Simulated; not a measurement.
# What settings do to one calculation: an As vacancy in zincblende InAs, 31 atoms, charge +1

unnamed code (PAW, plane waves), atoms fixed. The base input:

```yaml
crystal:
  lattice:
    - [12.174675, 0.000000, 0.000000]
    - [0.000000, 12.174675, 0.000000]
    - [0.000000, 0.000000, 6.087337]
  atoms:
    - { symbol: In, position: [0.996801, 0.007430, 0.008543] }
    - { symbol: In, position: [0.998179, 0.501766, 0.988324] }
    - { symbol: In, position: [0.502837, 0.001475, 0.003458] }
    - { symbol: In, position: [0.507373, 0.498814, 0.006986] }
    - { symbol: In, position: [0.253956, 0.246347, 0.004594] }
    - { symbol: In, position: [0.247501, 0.740824, 0.985559] }
    - { symbol: In, position: [0.751292, 0.241752, 0.003862] }
    - { symbol: In, position: [0.749557, 0.745804, 0.006783] }
    - { symbol: In, position: [0.257428, 0.998914, 0.499169] }
    - { symbol: In, position: [0.258110, 0.497571, 0.498450] }
    - { symbol: In, position: [0.749828, 0.994995, 0.494673] }
    - { symbol: In, position: [0.746542, 0.500783, 0.502325] }
    - { symbol: In, position: [0.998713, 0.252170, 0.499509] }
    - { symbol: In, position: [0.004500, 0.753478, 0.502389] }
    - { symbol: In, position: [0.504348, 0.247620, 0.510242] }
    - { symbol: In, position: [0.498559, 0.750841, 0.493799] }
    - { symbol: As, position: [0.127079, 0.127106, 0.251703] }
    - { symbol: As, position: [0.124516, 0.621995, 0.253421] }
    - { symbol: As, position: [0.623568, 0.119930, 0.242668] }
    - { symbol: As, position: [0.371584, 0.368141, 0.246284] }
    - { symbol: As, position: [0.375516, 0.870570, 0.252519] }
    - { symbol: As, position: [0.874395, 0.376016, 0.248751] }
    - { symbol: As, position: [0.876377, 0.874150, 0.249710] }
    - { symbol: As, position: [0.380825, 0.124093, 0.754722] }
    - { symbol: As, position: [0.376771, 0.630136, 0.747790] }
    - { symbol: As, position: [0.880645, 0.128254, 0.754484] }
    - { symbol: As, position: [0.873820, 0.621733, 0.750329] }
    - { symbol: As, position: [0.121754, 0.371785, 0.737997] }
    - { symbol: As, position: [0.130233, 0.869597, 0.753394] }
    - { symbol: As, position: [0.625420, 0.375618, 0.747565] }
    - { symbol: As, position: [0.624892, 0.876864, 0.750142] }
  symmetry: { detect: false }
kpoints:
  mp_grid: { grid: [1, 1, 1], shift: [0.25, 0.25, 0.25] }
hamiltonian:
  xc: pbesol
total_charge: 1
scf:
  occupations: { method: fermi_dirac, width: 0.01 }
output:
  forces: true
  eigenvalues: true
  populations: true
  charged_corrections: { epsilon: 15.1 }
  eigenstates: { kpoints: [[0.25, 0.25, 0.25]], e_range: [-6.0, 6.0], localisation: true }
```

Command:

```sh
dft run in.yaml --threads 2 --pin off --max-ram 20900MiB --runs-dir r --events-out ev --progress --plain
```

It converged in 10 iterations and 46 s of wall time on 2 threads of an EPYC 7R13 processor, on a host shared with other runs; peak host memory 2 GiB; largest force component 1.08 eV/Å. The cutoff was the default, 420 eV. The base isn't a converged reference: it has few k points, and its atoms are unrelaxed. Each run below changes the keys shown and caps the iterations.

| run | changed | ending | iterations | free energy less the base (meV per atom) | rms change of forces (eV/Å) | change of pressure (GPa) | wall time (s, shared host) |
| --- | --- | --- | --- | --- | --- | --- | --- |
| 1 | mixing algorithm anderson, ecutrho_ratio 6, max_iter 50 | converged | 9 | 0.0 | 0.000 | – | 24 CPU |
| 2 | ecutwfc 400 eV, max_iter 70 | converged | 10 | 0.4 | 0.000 | – | 14 CPU |
| 3 | mixing beta 1.0, max_iter 70 | converged | 9 | 0.0 | 0.000 | – | 16 CPU |
| 4 | mixing beta 1.0, dr2_threshold 0.0001, max_iter 80 | converged | 6 | 0.0 | 0.000 | – | 20 CPU |
| 5 | mixing algorithm anderson, max_iter 90 | converged | 9 | 0.0 | 0.000 | – | 15 CPU |
| 6 | occupations fixed, xc rpbe, max_iter 70, total_charge 2 | refused | – | – | – | – | – |
| 7 | ecutwfc 240 eV, mixing algorithm broyden, max_iter 60 | converged | 10 | 1258.8 | 0.059 | – | 9.3 CPU |
| 8 | max_iter 100, total_charge 0 | converged | 24 | other zero | 0.142 | – | 35 CPU |
| 9 | mixing algorithm linear, max_iter 100 | refused | – | – | – | – | – |
| 10 | ecutwfc 400 eV, width 1.0 eV, max_iter 90 | converged | 8 | -532.5 | 0.290 | – | 24 CPU |

«Other zero»: another functional, charge or dispersion term moves the zero of energy, so the difference says nothing of accuracy.

Problem. Which changes leave the result alone, and which of the same physical model moves the forces most?

Solution. The forces move by under 0.002 eV/Å in runs 1, 2, 3, 4, 5. Run 10 (ecutwfc 400 eV, width 1.0 eV, max_iter 90) moves them most among the runs with the same functional, charge and dispersion term, by 0.290 eV/Å.

Problem. Why did some runs give no result?

Solution. - run 6: inconsistent input (scf.occupations.method, magnetization): a σ = 0 step fill (method: fixed, or a smearing width below the step floor) cannot realise an odd electron count (431) without a locked total moment — the per-k integer fill puts the same N_el/2 …
- run 9: YAML parse error: error: line 47 column 24: unknown variant `linear`, expected one of auto, anderson, broyden, msr1
